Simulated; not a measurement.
**How the vibrations of NbAu2 change with volume**

The calculation used DFT LDA, scalar-relativistic, plane waves, PAW. Settings: 420 eV plane-wave cutoff, Γ-centred 12×12×16 mesh, Fermi-Dirac smearing of 0.15 eV. No spin polarisation. Phonons by linear response, acoustic sum rule imposed.

The cell, relaxed at this level:
```
Nb Au
1.0
     4.58861    0.00000    0.00000
    -2.29431    3.97386    0.00000
     0.00000    0.00000    2.71098
Nb Au
1 2
Direct
  0.00000 0.00000 0.00000
  0.33333 0.66667 0.50000
  0.66667 0.33333 0.50000
```

In a metal, frequencies depend on the k mesh and the smearing, soft modes most. Spin–orbit coupling is left out, which can shift energies with elements as heavy as these.

Cells at 0.98 and 1.02 times the equilibrium volume were relaxed in shape and atoms as far as symmetry leaves them free; γ = −d ln ν / d ln V, modes matched by rank.

Problem. Give the optical frequencies at Γ (cm⁻¹) at the three volumes and the mode Grüneisen parameters.

Solution.
| 0.98 V | V | 1.02 V | γ | degeneracy |
| --- | --- | --- | --- | --- |
| 59 | 59 | 58 | 0.45 | 1 |
| 121 | 114 | 108 | 2.86 | 1 |
| 167 | 157 | 147 | 3.12 | 2 |
| 190 | 181 | 173 | 2.23 | 2 |

Problem. What pressures hold the two strained cells, and what bulk modulus follows?

Solution. 4.70 GPa at 0.98 V and -4.16 GPa at 1.02 V, so B = −dP/d ln V ≈ 222 GPa.

Wall-clock times, where recorded: LDA fixed-volume relaxation (2 runs, 3 atoms), 28 to 41 s each; LDA cell relaxation (3 atoms), 1.8 min; LDA phonon run (3 runs), 4.5 to 8.3 min each. They ran on one thread of Arm Neoverse N1 or Arm Neoverse V1. Each time covers all that its run computed. The hosts were shared, so the times are rough. The program was a development build.
